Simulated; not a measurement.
# What settings do to one calculation: Ni started on a Zn site in wurtzite ZnO, 16 atoms, charge −1

unnamed code (PAW, plane waves), atoms fixed. The base input:

```yaml
crystal:
  lattice:
    - [6.459848, 0.000000, 0.000000]
    - [0.000000, 5.594393, 0.000000]
    - [0.000000, 0.000000, 5.214519]
  atoms:
    - { symbol: Zn, position: [0.244338, 0.142621, 0.490707] }
    - { symbol: Zn, position: [0.976973, 0.667289, 0.506776] }
    - { symbol: Zn, position: [0.758140, 0.171495, 0.513286] }
    - { symbol: Zn, position: [0.005249, 0.335071, 0.977971] }
    - { symbol: Zn, position: [0.478980, 0.336979, 0.009266] }
    - { symbol: Zn, position: [0.259948, 0.824508, 0.968902] }
    - { symbol: Zn, position: [0.755230, 0.834069, 0.972103] }
    - { symbol: Ni, position: [0.495864, 0.686151, 0.484822], spin: 3 }
    - { symbol: O, position: [0.998678, 0.343791, 0.370115] }
    - { symbol: O, position: [0.495951, 0.341827, 0.393487] }
    - { symbol: O, position: [0.260125, 0.829707, 0.340677] }
    - { symbol: O, position: [0.729700, 0.799596, 0.359086] }
    - { symbol: O, position: [0.239682, 0.142179, 0.874880] }
    - { symbol: O, position: [0.003246, 0.680867, 0.853999] }
    - { symbol: O, position: [0.782765, 0.139495, 0.904544] }
    - { symbol: O, position: [0.489784, 0.654533, 0.838192] }
  symmetry: { detect: false }
kpoints:
  mp_grid: { grid: [1, 1, 1], shift: [0.25, 0.25, 0.25] }
hamiltonian:
  xc: pbesol
total_charge: -1
magnetization:
  spin_polarized: true
scf:
  occupations: { method: fermi_dirac, width: 0.01 }
output:
  forces: true
  eigenvalues: true
  populations: true
  charged_corrections: { epsilon: 8.3 }
```

Command:

```sh
dft run in.yaml --threads 2 --pin off --max-ram 19000MiB --runs-dir r --events-out ev --progress --plain
```

It converged in 18 iterations and 7.9 s of wall time on 2 threads of an EPYC 7R13 processor, on a host shared with other runs; peak host memory 0.62 GiB; largest force component 2.67 eV/Å. The cutoff was the default, 420 eV. The base isn't a converged reference: it has few k points, and its atoms are unrelaxed. Each run below changes the keys shown and caps the iterations.

```tsv
run	changed	ending	iterations	free energy less the base (meV per atom)	rms change of forces (eV/Å)	change of pressure (GPa)	wall time (s, shared host)
1	accuracy low (cutoff and grids as in the base), occupations cold, max_iter 80	converged	19	0.0	0.000	–	6.8 CPU
2	n_extra_bands 0, max_iter 60	refused	–	–	–	–	–
3	mixing beta 0.01, mixing algorithm anderson, width 0.2 eV, max_iter 80	converged	35	-19.9	0.140	–	22 CPU
4	ecutrho_ratio 6, xc_grid 1 (2 is the default), ecutwfc 180 eV, max_iter 70	converged	19	12152.0	1.165	–	3.2 CPU
5	n_extra_bands 60, max_iter 100	converged	18	0.0	0.000	–	6.9 CPU
7	mixing algorithm msr1, max_iter 70, total_charge 0	converged	17	other zero	0.378	–	8.5 CPU
9	xc rpbe, ecutrho_ratio 6, occupations fixed, max_iter 90	refused	–	–	–	–	–
10	occupations gaussian, max_iter 80	converged	17	0.0	0.000	–	9.2 CPU
```

«Other zero»: another functional, charge or dispersion term moves the zero of energy, so the difference says nothing of accuracy.

Runs with exact exchange count the iterations of all their loops.

Runs lost to time or memory, or doubtful for a known weakness of the program, are left out.

Q: Which changes leave the result alone, and which of the same physical model moves the forces most?

A: The forces move by under 0.002 eV/Å in runs 1, 5, 10. Run 4 (ecutrho_ratio 6, xc_grid 1 (2 is the default), ecutwfc 180 eV, max_iter 70) moves them most among the runs with the same functional, charge and dispersion term, by 1.165 eV/Å.

Q: Why did some runs give no result?

A: - run 2: inconsistent input (scf.n_extra_bands): n_bands = 76 cannot host the net starting moment |Σ_I m_I| = 3.0000 μB: with N_el = 151 the majority spin channel must hold (N_el + |M|)/2 = 77.0000 electrons at no more than one per band — at least 77 bands (76 bands …
- run 9: inconsistent input (scf.occupations.method, magnetization): a σ = 0 step fill (method: fixed, or a smearing width below the step floor) cannot realise an odd electron count (151) without a locked total moment — the per-k integer fill puts the same N_el/2 …
